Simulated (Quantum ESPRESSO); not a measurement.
# GeGaAl2O5N: finding a planted mistake in a log

A calculation, not a measurement. The program is pw.x of Quantum ESPRESSO 7.5 (plane-wave density functional theory). The cell is made up: 10 atoms on a corundum lattice, with randomly drawn elements, strain and displacements, not relaxed. PseudoDojo standard norm-conserving files (v0.5 for PBE, v0.4.1 for LDA and PBEsol) set the functional; there is no spin polarisation, spin-orbit coupling or dispersion term, and the masses in the input are unused placeholders.

Intended input:

```
&control calculation='scf', pseudo_dir='./dojo.nc.sr.pbe.v0_5.standard.upf', outdir='./o', disk_io='low', tprnfor=.true., tstress=.true. /
&system ibrav=0, nat=10, ntyp=5, nbnd=40, ecutwfc=84.00895049, nosym=.true., tot_charge=0,
 occupations='smearing', smearing='fd', degauss=0.0018374661
/
&electrons conv_thr=7.350e-09, electron_maxstep=60, /
ATOMIC_SPECIES
Al 1.0 Al.upf
Ga 1.0 Ga.upf
Ge 1.0 Ge.upf
N 1.0 N.upf
O 1.0 O.upf
CELL_PARAMETERS angstrom
2.5157 1.4448 4.4627
-2.5124 1.4095 4.4721
-0.029 -2.868 4.4718
ATOMIC_POSITIONS angstrom
Ge -0.0535 -0.082 4.6903
Ga -0.0738 -0.0351 2.0318
Al 0.0283 0.0223 8.7484
Al -0.1236 -0.0257 11.4222
O -0.9766 1.4547 7.9107
O -0.7669 -1.6588 7.7737
O 1.7868 0.0904 7.8371
O 0.8541 -1.3928 5.6672
O 0.7616 1.5645 5.5801
N -1.7871 -0.0964 5.5562
K_POINTS automatic
5 5 5 1 1 1
```

The log is shortened where brackets say so; the opening notice, blank lines, dates and the lines on written files are dropped, and the path of the files is cut. It prints rydbergs, bohrs and kilobars, and counts compression as positive stress. Where no state is partly filled, the Fermi energy that it prints is only some level between the filled and the empty states on the mesh, and need not lie in the true gap.

Log of the intended run:

```
     Program PWSCF v.7.5
     Parallel version (MPI & OpenMP), running on       4 processor cores
     Number of MPI processes:                 4
     Threads/MPI process:                     1
     [start-up lines left out]
     bravais-lattice index     =            0
     lattice parameter (alat)  =      10.0586  a.u.
     unit-cell volume          =     651.2571 (a.u.)^3
     number of atoms/cell      =           10
     number of atomic types    =            5
     number of electrons       =        68.00
     number of Kohn-Sham states=           40
     kinetic-energy cutoff     =      84.0090  Ry
     charge density cutoff     =     336.0358  Ry
     scf convergence threshold =      7.3E-09
     mixing beta               =       0.7000
     number of iterations used =            8  plain     mixing
     Exchange-correlation= PBE
                           (   1   4   3   4   0   0   0)
     [axes and pseudopotential details left out]
   Cartesian axes
     site n.     atom                  positions (alat units)
         1        Ge     tau(   1) = (  -0.0100512  -0.0154055   0.8811765  )
         2        Ga     tau(   2) = (  -0.0138650  -0.0065943   0.3817185  )
         3        Al     tau(   3) = (   0.0053168   0.0041895   1.6435802  )
         4        Al     tau(   4) = (  -0.0232210  -0.0048283   2.1459126  )
         5        O      tau(   5) = (  -0.1834759   0.2732975   1.4861997  )
         6        O      tau(   6) = (  -0.1440791  -0.3116422   1.4604613  )
         7        O      tau(   7) = (   0.3356899   0.0169836   1.4723724  )
         8        O      tau(   8) = (   0.1604616  -0.2616682   1.0647087  )
         9        O      tau(   9) = (   0.1430834   0.2939259   1.0483450  )
        10        N      tau(  10) = (  -0.3357462  -0.0181109   1.0438549  )
     number of k points=    63  Fermi-Dirac smearing, width (Ry)=  0.0018
                       cart. coord. in units 2pi/alat
        k(    1) = (   0.0002218   0.0001204   0.1191084), wk =   0.0320000
        k(    2) = (   0.0021094  -0.2476622   0.1982640), wk =   0.0320000
     [further k points left out]
     Dense  grid:    67759 G-vectors     FFT dimensions: (  60,  60,  60)
     Estimated max dynamical RAM per process >     186.29 MB
     Estimated total dynamical RAM >     695.53 MB
     Initial potential from superposition of free atoms
     starting charge      67.9916, renormalised to      68.0000
     Starting wfcs are   50 randomized atomic wfcs
     total cpu time spent up to now is        4.5 secs
     per-process dynamical memory:   147.8 Mb
     Self-consistent Calculation
     iteration #  1     ecut=    84.01 Ry     beta= 0.70
     Davidson diagonalization with overlap
     ethr =  1.00E-02,  avg # of iterations =  2.8
     total cpu time spent up to now is       12.7 secs
     total energy              =    -526.54065609 Ry
     estimated scf accuracy    <       2.24869964 Ry
     iteration #  2     ecut=    84.01 Ry     beta= 0.70
     Davidson diagonalization with overlap
     ethr =  3.31E-03,  avg # of iterations =  2.6
     total cpu time spent up to now is       20.9 secs
     total energy              =    -527.19863514 Ry
     estimated scf accuracy    <       1.82388411 Ry
     [iterations 3 to 10 left out]
     iteration # 11     ecut=    84.01 Ry     beta= 0.70
     Davidson diagonalization with overlap
     ethr =  2.70E-10,  avg # of iterations =  3.0
     total cpu time spent up to now is       90.1 secs
     total energy              =    -527.53330757 Ry
     estimated scf accuracy    <       0.00000001 Ry
     iteration # 12     ecut=    84.01 Ry     beta= 0.70
     Davidson diagonalization with overlap
     ethr =  2.05E-11,  avg # of iterations =  2.0
     total cpu time spent up to now is       96.7 secs
     End of self-consistent calculation
     [lines on levels left out]
     the Fermi energy is    11.4880 ev
!    total energy              =    -527.53330757 Ry
     estimated scf accuracy    <          2.7E-09 Ry
     smearing contrib. (-TS)   =      -0.00000000 Ry
     internal energy E=F+TS    =    -527.53330757 Ry
     The total energy is F=E-TS. E is the sum of the following terms:
     one-electron contribution =    -200.86361043 Ry
     hartree contribution      =     155.55155569 Ry
     xc contribution           =    -138.69286005 Ry
     ewald contribution        =    -343.52839279 Ry
     convergence has been achieved in  12 iterations
     Forces acting on atoms (cartesian axes, Ry/au):
     atom    1 type  3   force =    -0.04462694    0.05850381    0.09203800
     atom    2 type  2   force =     0.04526476   -0.02342356   -0.10360165
     atom    3 type  1   force =    -0.00233550    0.00437631   -0.00103933
     atom    4 type  1   force =     0.05201325    0.00598536   -0.01545041
     atom    5 type  5   force =     0.00964015   -0.02692434   -0.00722342
     atom    6 type  5   force =    -0.02359198    0.07289132    0.06238619
     atom    7 type  5   force =    -0.04728638   -0.03851961    0.02797163
     atom    8 type  5   force =     0.07064274    0.00686382   -0.03029707
     atom    9 type  5   force =    -0.07980785   -0.00193256   -0.02453024
     atom   10 type  4   force =     0.02008774   -0.05782055   -0.00025370
     Total force =     0.249064     Total SCF correction =     0.000069
     Computing stress (Cartesian axis) and pressure
          total   stress  (Ry/bohr**3)                   (kbar)     P=      -18.71
  -0.00039065  -0.00010004   0.00016451          -57.47      -14.72       24.20
  -0.00010004  -0.00022400  -0.00000718          -14.72      -32.95       -1.06
   0.00016451  -0.00000718   0.00023315           24.20       -1.06       34.30
     init_run     :      4.01s CPU      4.17s WALL (       1 calls)
     electrons    :     91.81s CPU     92.14s WALL (       1 calls)
     forces       :      1.23s CPU      1.23s WALL (       1 calls)
     stress       :      4.16s CPU      4.16s WALL (       1 calls)
     [timing details left out]
     PWSCF        :   1m41.59s CPU   1m42.13s WALL
     JOB DONE.
```

A second run was made from an input with one planted mistake. Its log:

```
     Program PWSCF v.7.5
     Parallel version (MPI & OpenMP), running on       4 processor cores
     Number of MPI processes:                 4
     Threads/MPI process:                     1
     [start-up lines left out]
     bravais-lattice index     =            0
     lattice parameter (alat)  =      10.0586  a.u.
     unit-cell volume          =     651.2571 (a.u.)^3
     number of atoms/cell      =           10
     number of atomic types    =            5
     number of electrons       =        68.00
     number of Kohn-Sham states=           40
     kinetic-energy cutoff     =      84.0090  Ry
     charge density cutoff     =     336.0358  Ry
     scf convergence threshold =      7.3E-09
     mixing beta               =       0.7000
     number of iterations used =            8  plain     mixing
     Exchange-correlation= PBE
                           (   1   4   3   4   0   0   0)
     [axes and pseudopotential details left out]
   Cartesian axes
     site n.     atom                  positions (alat units)
         1        Ge     tau(   1) = (  -0.0100512  -0.0154055   0.8811765  )
         2        Ga     tau(   2) = (  -0.0138650  -0.0065943   0.3817185  )
         3        Al     tau(   3) = (   0.0053168   0.0041895   1.6435802  )
         4        Al     tau(   4) = (  -0.0232210  -0.0048283   2.1459126  )
         5        O      tau(   5) = (  -0.1834759   0.2732975   1.4861997  )
         6        O      tau(   6) = (  -0.1440791  -0.3116422   1.4604613  )
         7        O      tau(   7) = (   0.3356899   0.0169836   1.4723724  )
         8        O      tau(   8) = (   0.1604616  -0.2616682   1.0647087  )
         9        O      tau(   9) = (   0.1430834   0.2939259   1.0483450  )
        10        N      tau(  10) = (  -0.3357462  -0.0181109   1.0438549  )
     number of k points=     1  Fermi-Dirac smearing, width (Ry)=  0.0018
                       cart. coord. in units 2pi/alat
        k(    1) = (  -0.0011091  -0.0006022  -0.5955419), wk =   2.0000000
     Dense  grid:    67759 G-vectors     FFT dimensions: (  60,  60,  60)
     Estimated max dynamical RAM per process >     103.59 MB
     Estimated total dynamical RAM >     364.75 MB
     Initial potential from superposition of free atoms
     starting charge      67.9916, renormalised to      68.0000
     Starting wfcs are   50 randomized atomic wfcs
     total cpu time spent up to now is        1.6 secs
     per-process dynamical memory:    62.0 Mb
     Self-consistent Calculation
     iteration #  1     ecut=    84.01 Ry     beta= 0.70
     Davidson diagonalization with overlap
     ethr =  1.00E-02,  avg # of iterations =  3.0
     total cpu time spent up to now is        2.2 secs
     total energy              =    -526.73132526 Ry
     estimated scf accuracy    <       2.11513285 Ry
     iteration #  2     ecut=    84.01 Ry     beta= 0.70
     Davidson diagonalization with overlap
     ethr =  3.11E-03,  avg # of iterations =  2.0
     total cpu time spent up to now is        2.8 secs
     total energy              =    -527.36234987 Ry
     estimated scf accuracy    <       1.67175796 Ry
     [iterations 3 to 9 left out]
     iteration # 10     ecut=    84.01 Ry     beta= 0.70
     Davidson diagonalization with overlap
     ethr =  9.90E-10,  avg # of iterations =  2.0
     total cpu time spent up to now is        7.1 secs
     total energy              =    -527.66328967 Ry
     estimated scf accuracy    <       0.00000017 Ry
     iteration # 11     ecut=    84.01 Ry     beta= 0.70
     Davidson diagonalization with overlap
     ethr =  2.55E-10,  avg # of iterations =  3.0
     total cpu time spent up to now is        7.7 secs
     End of self-consistent calculation
     [lines on levels left out]
     the Fermi energy is    10.3785 ev
!    total energy              =    -527.66328971 Ry
     estimated scf accuracy    <          4.9E-09 Ry
     smearing contrib. (-TS)   =      -0.00000000 Ry
     internal energy E=F+TS    =    -527.66328971 Ry
     The total energy is F=E-TS. E is the sum of the following terms:
     one-electron contribution =    -200.78520648 Ry
     hartree contribution      =     155.27181665 Ry
     xc contribution           =    -138.62150710 Ry
     ewald contribution        =    -343.52839279 Ry
     convergence has been achieved in  11 iterations
     Forces acting on atoms (cartesian axes, Ry/au):
     atom    1 type  3   force =    -0.05057993    0.05642859    0.08600863
     atom    2 type  2   force =     0.04969136   -0.03069655   -0.09817018
     atom    3 type  1   force =    -0.00443650    0.00534390   -0.00172389
     atom    4 type  1   force =     0.05246913    0.00559851   -0.01535816
     atom    5 type  5   force =     0.00933871   -0.03266868    0.00092013
     atom    6 type  5   force =    -0.02965098    0.07803692    0.04689097
     atom    7 type  5   force =    -0.04231480   -0.02746719    0.02148301
     atom    8 type  5   force =     0.07129323    0.00836194   -0.01220030
     atom    9 type  5   force =    -0.07655551   -0.01467527   -0.02130025
     atom   10 type  4   force =     0.02074528   -0.04826217   -0.00654996
     Total force =     0.239215     Total SCF correction =     0.000256
     Computing stress (Cartesian axis) and pressure
          total   stress  (Ry/bohr**3)                   (kbar)     P=      -56.90
  -0.00072208  -0.00014155   0.00010270         -106.22      -20.82       15.11
  -0.00014155  -0.00050129  -0.00010282          -20.82      -73.74      -15.13
   0.00010270  -0.00010282   0.00006301           15.11      -15.13        9.27
     init_run     :      1.46s CPU      1.50s WALL (       1 calls)
     electrons    :      6.02s CPU      6.06s WALL (       1 calls)
     forces       :      0.19s CPU      0.19s WALL (       1 calls)
     stress       :      0.39s CPU      0.39s WALL (       1 calls)
     [timing details left out]
     PWSCF        :      8.19s CPU      8.30s WALL
     JOB DONE.
```

Question: what was wrong in the second input?

Answer: the k-point mesh is too coarse. The input lines that differ, file-writing options aside:

```
- 5 5 5 1 1 1
+ 1 1 1 1 1 1
```

```
                                            intended run  run with the mistake
                          free energy (eV)     -7177.456             -7179.225
                    smearing term -TS (eV)        0.0000                0.0000
                            pressure (GPa)         -1.87                 -5.69
            largest force component (eV/Å)         2.664                 2.524
largest change of a force component (eV/Å)                               0.465
                                iterations            12                    11
```

For scale, a rerun of the intended cell at a cutoff of 1437 eV and k mesh 7 x 7 x 7 moved values by no more than 0.003 eV in energy, 0.02 GPa in stress and 0.002 eV/Å in force.